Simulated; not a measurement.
ScCo3B2: which magnetic state is lowest?

All numbers below come from DFT r2SCAN, scalar-relativistic, plane waves, PAW.

```
Sc Co B
1.0
     4.88900    0.00000    0.00000
    -2.44450    4.23400    0.00000
     0.00000    0.00000    2.97700
Sc Co B
1 3 2
Direct
  0.00000 0.00000 0.00000
  0.50000 0.00000 0.50000
  0.50000 0.50000 0.50000
  0.00000 0.50000 0.50000
  0.33333 0.66667 0.00000
  0.66667 0.33333 0.00000
```

```
plane-wave cutoff                               : 500 eV
Γ-centred k-mesh                                : 12×12×12
occupation rule                                 : Gaussian smearing, 0.1 eV
list of starting moments (μB, in atom order)    : 0 4.5 4.5 4.5 0 0
check for lower electronic states after the SCF : off
```

All runs keep this geometry, which isn't relaxed for the lowest state (largest force there 0.000 eV/Å, pressure -4.4 GPa) and needn't be a stable compound; relaxing each order can shift differences of a few meV. r2SCAN tends to overstate moments in metals, so a weak moment here may be absent in the real material. Site moments are spin moments in atom-centred spheres that scale with the neighbour distance. The states are those that the runs reached from these starts; a lower one can exist. No antiferromagnetic start is among these.

Task: Starts tried: no spin; large parallel starting moments. Which state comes out lowest, and what are the moments?

Result: The lowest state is ferromagnetic, reached from the start “large parallel starting moments”, with site moments (μB) Sc -0.11, Co +0.43 (×3). The next state lies only 2.40 meV/atom higher, which mesh, smearing and relaxation can turn, so the order isn't settled.

```
                          start ends energy above lowest (meV/atom) site moments (μB) gap on mesh (eV) P (GPa)
                        no spin non-magnetic                            2.40           none over 0.05             metal     -5.7
large parallel starting moments ferromagnetic                            0.00  Sc -0.11, Co +0.43 (×3) metal     -4.4
```

Cost: 2 runs of about 6 core-minutes in all, on Arm Neoverse V2 (shared hosts).